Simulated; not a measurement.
AlV₂C (the MAX phase V₂AlC, MAX-211 type, space group P6_3/mmc)

```yaml
crystal:
  lattice:
    - [2.88481, 0.00000, 0.00000]
    - [-1.44241, 2.49832, 0.00000]
    - [0.00000, 0.00000, 13.11737]
  atoms:
    - { symbol: Al, position: [0.33333, 0.66667, 0.75000] }
    - { symbol: Al, position: [0.66667, 0.33333, 0.25000] }
    - { symbol: V, position: [0.33333, 0.66667, 0.08570] }
    - { symbol: V, position: [0.66667, 0.33333, 0.58570] }
    - { symbol: V, position: [0.66667, 0.33333, 0.91430] }
    - { symbol: V, position: [0.33333, 0.66667, 0.41430] }
    - { symbol: C, position: [0.00000, 0.00000, 0.00000] }
    - { symbol: C, position: [0.00000, 0.00000, 0.50000] }
```

The slice is a (0001) plane (indices of the conventional cell) through the point (0.667, 0.333, 0.250) (fractional), spanned by u = [110] and v = [1 -1 0] in vectors of this cell: u (2.88 Å) and v (5.00 Å, at 90° to u). It covers one period; positions are fractions (u, v).

The numbers are results of r2SCAN (plane waves to 500 eV, PAW, scalar-relativistic), not measurements. k mesh 18×18×4. Inside the PAW spheres the values are not all-electron values, and peaks at nuclei hang on which shells count as valence. AlV2C is run without spin polarisation. AlV2C was placed on the MAX-211 prototype, the structure of the known MAX phase V₂AlC. AlV2C was relaxed with its symmetry unable to fall.

Task: Predict the map of the electron localisation function (ELF) on the slice.

Result: 
```tsv
v \ u	0.00	0.12	0.25	0.38	0.50	0.62	0.75	0.88
0.96	x	0.02	0.20	0.48	0.49	0.48	0.20	0.02
0.86	0.29	0.36	0.42	0.37	0.32	0.37	0.42	0.36
0.75	0.70	0.67	0.57	0.44	0.37	0.44	0.57	0.67
0.64	0.71	0.70	0.63	0.32	0.14	0.32	0.63	0.70
0.54	0.63	0.63	0.32	0.02	x	0.02	0.32	0.63
0.43	0.42	0.42	0.23	0.03	x	0.03	0.23	0.42
0.32	0.31	0.37	0.49	0.57	0.58	0.57	0.49	0.37
0.21	0.38	0.47	0.60	0.68	0.71	0.68	0.60	0.47
0.11	0.03	0.13	0.58	0.70	0.70	0.70	0.58	0.13
0.00	x	x	0.22	0.56	0.57	0.56	0.22	x
```

Values: electron localisation function (ELF). Points within 0.4 Å of a nucleus are blanked (x), as the pseudised field means little there.
